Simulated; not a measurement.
A starting guess for Y₃Si₅:

```yaml
crystal:
  lattice:
    - [6.86346, 0.00000, 0.00000]
    - [-3.43173, 5.94393, 0.00000]
    - [0.00000, 0.00000, 4.21060]
  atoms:
    - { symbol: Y, position: [0.00000, 0.66407, 0.00000] }
    - { symbol: Y, position: [0.66407, 0.00000, 0.00000] }
    - { symbol: Y, position: [0.33593, 0.33593, 0.00000] }
    - { symbol: Si, position: [0.66667, 0.33333, 0.50000] }
    - { symbol: Si, position: [0.33333, 0.66667, 0.50000] }
    - { symbol: Si, position: [0.00000, 0.31773, 0.50000] }
    - { symbol: Si, position: [0.31773, 0.00000, 0.50000] }
    - { symbol: Si, position: [0.68227, 0.68227, 0.50000] }
```

Problem. What pressure and largest force component does the unnamed program at the r²SCAN level (PAW) find here?

Solution. -4.1 GPa and 0.52 eV/Å.

Problem. Cell and atoms are relaxed under the start's symmetry. What changes?

Solution. The volume shrinks by 7.2 % and the energy changes by -42 meV/atom; space group P-62m. Structure at the end of this first relaxation, on a coarse k-mesh:
```yaml
crystal:
  lattice:
    - [6.65913, 0.00000, 0.00000]
    - [-3.32956, 5.76697, 0.00000]
    - [0.00000, 0.00000, 4.15073]
  atoms:
    - { symbol: Y, position: [0.00000, 0.64998, 0.00000] }
    - { symbol: Y, position: [0.64998, 0.00000, 0.00000] }
    - { symbol: Y, position: [0.35002, 0.35002, 0.00000] }
    - { symbol: Si, position: [0.66667, 0.33333, 0.50000] }
    - { symbol: Si, position: [0.33333, 0.66667, 0.50000] }
    - { symbol: Si, position: [0.00000, 0.28626, 0.50000] }
    - { symbol: Si, position: [0.28626, 0.00000, 0.50000] }
    - { symbol: Si, position: [0.71374, 0.71374, 0.50000] }
```

The start of the workflow was typed in or built on a structure type; neither database checked (COD, Materials Project) lists it. Its standing as an ambient phase is unchecked. The r²SCAN relaxation kept the symmetry of its start; its stability against distortions is not shown here. No spin polarisation was allowed.

Potentials: the later of the program's two PAW sets.
